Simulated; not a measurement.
**How far is this Sc3Cu2 from the hull?**

Computed with an electronic-structure code, DFT PBE, scalar-relativistic, plane waves, PAW. Settings: cutoff 420 eV, Γ-centred meshes spaced at most about 0.3 Å⁻¹, and about 0.25 Å⁻¹ or finer for metals (2π included), Gaussian smearing. No spin polarisation.

Formation energies are uncorrected and refer to the elements' standard structures at the same level.

All energies are static (0 K, no zero-point motion).

The competitors are the elements and 2 reference phases of this chemical system (from databases or known types: ScCu, ScCu2), relaxed at the same level; other known phases may be missing.

The candidate was reached from: In2Te3 type (R-3m).

```cif
data_structure
_symmetry_space_group_name_H-M 'P 1'
_symmetry_Int_Tables_number 1
_cell_length_a 10.6989
_cell_length_b 10.6989
_cell_length_c 10.6989
_cell_angle_alpha 17.954
_cell_angle_beta 17.954
_cell_angle_gamma 17.954
_cell_volume 101.60
loop_
_atom_site_label
_atom_site_type_symbol
_atom_site_fract_x
_atom_site_fract_y
_atom_site_fract_z
_atom_site_occupancy
Sc1 Sc 0.21032 0.21032 0.21032 1
Sc2 Sc 0.78968 0.78968 0.78968 1
Sc3 Sc 0.00000 0.00000 0.00000 1
Cu1 Cu 0.60505 0.60505 0.60505 1
Cu2 Cu 0.39495 0.39495 0.39495 1
```

Task: Into what would it decompose?

Result: Its formation energy is 0.052 eV/atom. The lowest competing mixture at this composition is this:

```json
{"phase": "Sc", "space group": "-", "source": "element", "share of atoms": "0.2000", "ΔE_f (eV/atom)": "0.000"}
{"phase": "ScCu", "space group": "Pm-3m (No. 221)", "source": "COD", "share of atoms": "0.8000", "ΔE_f (eV/atom)": "-0.284"}
```

The mixture lies at -0.227 eV/atom, and the candidate lies 0.28 eV/atom above it. The candidate matches no cell in the subsets of the Crystallography Open Database and the Materials Project at hand. The margin is far too high for a likely synthesis.
